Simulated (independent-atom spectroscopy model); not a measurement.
Simulated: angle-resolved photoelectron peak ratio of a uniform film on a substrate, with effective attenuation lengths from TPP-2M inelastic mean free paths (nominal band gaps) corrected for elastic scattering by the single-scattering albedo, Dirac-Hartree-Slater cross sections, magic-angle geometry in the dipole approximation. Angles are from the surface normal. Film Nb (7.71 g/cm³) on GaAs (5.32 g/cm³), photon energy 1486.7 eV, peaks Nb 3p3/2 (film) and Ga 2p3/2 (substrate).

Attenuation lengths: 1.66 nm for the film peak in the film, 0.700 nm for the substrate peak in the film and 0.826 nm in the substrate.

Problem. The model is R = R∞·[1 − exp(−d/(L_f cos θ))]/exp(−d/(L_s cos θ)), with L_f and L_s the lengths of the film and substrate peaks in the film, and R∞ = 1.189 the ratio of the two bulk signals. How thick is the film?

| emission angle (°) | film/substrate ratio |
| --- | --- |
| 0 | 1.36 |
| 10 | 1.40 |
| 20 | 1.53 |
| 30 | 1.80 |
| 40 | 2.33 |
| 45 | 2.79 |
| 50 | 3.49 |
| 55 | 4.64 |

Solution. d = 0.78 nm. At normal emission 1 − exp(−d/L_f) = 0.374 and exp(−d/L_s) = 0.328, which gives R ≈ 1.36.
